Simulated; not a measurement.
A plane-wave DFT run (scalar-relativistic PAW potentials unless the input names others): input and command.

```yaml
crystal:
  lattice:
    - [0.0, 3.1751843323, 3.1751843323]
    - [3.1751843323, 0.0, 3.1751843323]
    - [3.1751843323, 3.1751843323, 0.0]
  atoms:
    - { symbol: Nb, position: [0.25, 0.25, 0.25] }
    - { symbol: Nb, position: [0.75, 0.75, 0.75] }
    - { symbol: Nb, position: [0.5, 0.5, 0.5] }
    - { symbol: Ag, position: [0.0, 0.0, 0.0] }
basis:
  ecutwfc: 420
kpoints:
  mp_grid: { grid: [4, 4, 4] }
hamiltonian:
  xc: pbe
scf:
  occupations: { method: gaussian, width: 0.1 }
output:
  forces: true
  eigenvalues: true
  stress: true
```

```bash
dft run input.yaml --threads 1 --pin off --max-ram 1331MiB --backend cpu --events-out ev --progress --plain --runs-dir out
```

Abridged log:
```
Basis set: ecut = 420 eV, 1243 PW (Γ), exchange–correlation on 64×64×64 points (8 copies of the dense FFT grid, shifted against one another)
Bands: 35, of which v1, the nominal top of the filled ones, is band 29 counted from 1 (28 counted from 0)
Symmetry: 48 space group operations
k-points: 8 of 64
SCF iter   1: F=—  HF=-21245.556280 eV  |F-HF|=—  |Δ(HF+E_count)|=         —  Δρ=8.89e-3  dr2=4.56e-2  ethr=1.77e-3  ⟨swp⟩=4.9  Hψ=898  notcnv=0
SCF iter   2: F=—  HF=-21245.554873 eV  |F-HF|=—  |Δ(HF+E_count)|=   1.41e-3  Δρ=5.10e-3  dr2=1.30e-2  ethr=7.86e-5  ⟨swp⟩=1.0  Hψ=344  notcnv=0
SCF iter   3: F=—  HF=-21245.553825 eV  |F-HF|=—  |Δ(HF+E_count)|=   1.05e-3  Δρ=6.31e-4  dr2=1.82e-4  ethr=2.25e-5  ⟨swp⟩=2.0  Hψ=319  notcnv=0
SCF iter   4: F=—  HF=-21245.553839 eV  |F-HF|=—  |Δ(HF+E_count)|=   1.49e-5  Δρ=1.10e-4  dr2=8.18e-6  ethr=3.14e-7  ⟨swp⟩=2.0  Hψ=359  notcnv=0
SCF iter   5: F=—  HF=-21245.553827 eV  |F-HF|=—  |Δ(HF+E_count)|=   1.28e-5  Δρ=3.19e-5  dr2=7.99e-7  ethr=1.41e-8  ⟨swp⟩=2.0  Hψ=377  notcnv=0
SCF iter   6: F=-21245.553827 eV  HF=-21245.553827 eV  |F-HF|=3.25e-8  |Δ(HF+E_count)|=   7.23e-8  Δρ=8.61e-6  dr2=4.52e-8  ethr=1.72e-10  ⟨swp⟩=6.9  Hψ=1042  notcnv=0
SCF 1 converged in 6 iterations: F = -21245.553827 eV  dr2 = 4.52e-8
SCF converged after 6 iterations
Free energy (F): -21245.553827 eV
Harris-Foulkes:  -21245.553827 eV  (|F-HF|=3.25e-8)
Internal energy: -21245.507283 eV  (E = F + TS)
E sigma→0 (E₀):  -21245.530555 eV
Entropy (-TS):   -0.046544 eV (-11.636 meV/atom)
Fermi energy:    20.481845 eV
--- Forces (eV/Å), atoms counted from 1 ---
  atom   1  Nb     0.00000000     0.00000000     0.00000000
  atom   2  Nb     0.00000000     0.00000000     0.00000000
  atom   3  Nb     0.00000000     0.00000000     0.00000000
  atom   4  Ag     0.00000000     0.00000000     0.00000000
--- Stress (GPa, compression-positive) ---
       26.440232       0.000000       0.000000
        0.000000      26.440232       0.000000
        0.000000       0.000000      26.440232
  P = ⅓ Tr σ = 26.4402 GPa (264.402 kbar)
```

Apart from outputs and empty bands, the input differs from a reference run on usual settings in kpoints.mp_grid.grid: [12, 12, 12] → [4, 4, 4]. The reference, at the same geometry (not necessarily relaxed), gave pressure 25.07 GPa, largest force 0.000 eV/Å, no gap on the mesh. This run converged in 6 SCF iterations (reference: 6) with an energy at zero smearing 47.38 meV/atom above the reference's, pressure 26.44 GPa, largest force 0.000 eV/Å, no gap on the mesh. Its k mesh is looser than usual, and the result moved.

Of two timed runs behind this (inputs of 4 atoms), the shorter took 2.6 s of wall time and the longer 17 s, on one thread (processor not recorded). Of these: PBE single point, 17 s. The program was a development build.
